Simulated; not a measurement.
BeTe (zinc blende, F-43m) at seven volumes, r²SCAN in a plane-wave PAW code, scaled uniformly. One row is withheld.

```tsv
V (Å³/atom)	P (GPa)	gap on the k-mesh (eV)
20.591	6.73	2.17
21.270	4.15	2.26
21.949	1.92	2.33
22.628	0.01	2.41
23.306	-1.65	2.47
23.985	?	?
24.664	-4.30	2.59
```

Q: Fit the shown pressures and predict the withheld one.

A: Third-order Birch–Murnaghan: P = (3/2)B₀(x^(7/2) − x^(5/2))[1 + (3/4)(B′ − 4)(x − 1)] with x = (V₀/V)^(2/3). Least squares on the six rows gives V₀ = 22.630 Å³/atom, B₀ = 59.20 GPa, B′ = 3.93. At V = 23.985, x = 0.9620 and P = -3.07 GPa. The run itself gave -3.07 GPa.

Q: Do the same for the gap.

A: A parabola in y = ln(V/V₀) gives E_g = 2.41 + (2.3)y + (-2)y² eV; at y = 0.0582 the fit, with its coefficients unrounded, gives 2.53 eV. The run gave 2.53 eV.

The r²SCAN relaxation kept the symmetry of its start. Spin–orbit coupling is left out wherever it is not named.

Potentials: the earlier of the program's two PAW sets. The files were generated under PBE; for other functionals the program regenerates the frozen cores, and for LDA and PBEsol the local potential too.
